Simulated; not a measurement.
Energy ranking of RhBr2F structures

Method: DFT PBE, scalar-relativistic, plane waves, PAW. All cells share a 420 eV cutoff and Γ-centred k meshes spaced at most about 0.3 Å⁻¹ (about 0.25 or finer for metals, 2π included). Spin is collinear in cells that carry moments; the others ran without spin or lost their moments.

The zero of energy is the elements' standard structures at the same level (F₂ as a molecule); no fitted shifts are applied. The references include crystalline Br.

All energies are static (0 K, no zero-point motion). Only the structures computed here compete, so a lower one can exist. Weakly bound directions are ill-defined at this level, which has no dispersion term (P-1, Cmmm, C2/m), and this can change margins and order among such cells. Kohn–Sham gaps at this level usually fall short of measured ones. A magnetic state wasn't ruled out in cells without spin, among them Cmmm. The reference form of Br is held partly by dispersion forces, which this level lacks. The magnetic state reached may not be the lowest.

Invented guesses were relaxed alike, and ends that match in structure, energy and magnetic state were merged. ΔE counts from the first row. Coordination counts Br or F atoms around Rh (for each partner element, those within 1.25 times its shortest distance or 1.15 times the sum of covalent radii, where it is the nearest in units of that sum or under 1.3).

```json
{"#": "1", "reached from": "a relaxed cell, shaken at random and relaxed again", "type and space group": "P-1 (No. 2)", "atoms": "8", "Å³/atom": "26.1", "coordination": "Rh 6", "ΔE (meV/atom)": "0", "gap on mesh (eV)": "0.23", "moments": "none"}
{"#": "2", "reached from": "random cell", "type and space group": "Cmmm (No. 65)", "atoms": "4", "Å³/atom": "26.7", "coordination": "Rh 6", "ΔE (meV/atom)": "19", "gap on mesh (eV)": "0.00", "moments": "none"}
{"#": "3", "reached from": "LiMnO2 type (C2/m), changed on relaxing", "type and space group": "R-3m (No. 166)", "atoms": "4", "Å³/atom": "18.2", "coordination": "Rh 6", "ΔE (meV/atom)": "222", "gap on mesh (eV)": "0.97", "moments": "none"}
{"#": "4", "reached from": "random cell", "type and space group": "C2/m (No. 12)", "atoms": "4", "Å³/atom": "31.3", "coordination": "Rh 4", "ΔE (meV/atom)": "401", "gap on mesh (eV)": "0.00", "moments": "parallel, 0.9 μB"}
```

The lowest: Space group P-1 (No. 2), triclinic, a = 3.674 Å, b = 7.397 Å, c = 7.987 Å, α = 105.4°, β = 90.0°, γ = 94.3°. Around Rh on its first site lie 2 F at 2.05 Å and 4 Br at 2.49 Å; around Rh on its second site lie 2 F at 2.05 Å and 4 Br at 2.49 Å; Br on its first site is surrounded by 2 Rh at 2.49 Å; Br on its second site has 2 Rh at 2.49 Å; F is surrounded by 2 Rh at 2.05 Å. Its energy over the elements is −0.734 eV/atom. Whether it is stable depends on the other phases of the system, which aren't compared here. An observed structure of this formula, if there is one, may be missing.

```cif
data_structure
_symmetry_space_group_name_H-M 'P-1'
_symmetry_Int_Tables_number 2
_cell_length_a 3.6744
_cell_length_b 7.3970
_cell_length_c 7.9869
_cell_angle_alpha 105.425
_cell_angle_beta 90.002
_cell_angle_gamma 94.312
_cell_volume 208.63
loop_
_atom_site_label
_atom_site_type_symbol
_atom_site_symmetry_multiplicity
_atom_site_Wyckoff_symbol
_atom_site_fract_x
_atom_site_fract_y
_atom_site_fract_z
_atom_site_occupancy
Rh1 Rh 1 b 0.00000 0.00000 0.50000 1
Rh2 Rh 1 a 0.00000 0.00000 0.00000 1
Br1 Br 2 i 0.53566 0.23580 0.57885 1
Br2 Br 2 i 0.53567 0.23566 0.03726 1
F1 F 2 i 0.99069 0.93685 0.73447 1
```

The second: Space group Cmmm (No. 65), orthorhombic, a = 4.083 Å, b = 14.265 Å, c = 3.660 Å. Around Rh lie 2 F at 2.04 Å and 4 Br at 2.49 Å; Br is surrounded by 2 Rh at 2.49 Å; around F lie 2 Rh at 2.04 Å. Counting Br or F atoms around Rh, the first and the second both have Rh 6. Cells relaxed within their symmetry can be saddle points.

```cif
data_structure
_symmetry_space_group_name_H-M 'P 1'
_symmetry_Int_Tables_number 1
_cell_length_a 7.4189
_cell_length_b 7.4189
_cell_length_c 3.6605
_cell_angle_alpha 90.000
_cell_angle_beta 90.000
_cell_angle_gamma 148.052
_cell_volume 106.61
loop_
_atom_site_label
_atom_site_type_symbol
_atom_site_fract_x
_atom_site_fract_y
_atom_site_fract_z
_atom_site_occupancy
Rh1 Rh 0.00000 0.00000 0.00000 1
Br1 Br 0.11826 0.88174 0.50000 1
Br2 Br 0.88174 0.11826 0.50000 1
F1 F 0.50000 0.50000 0.00000 1
```

Some types were kept out of the candidates beforehand, so the set may lack a known form.
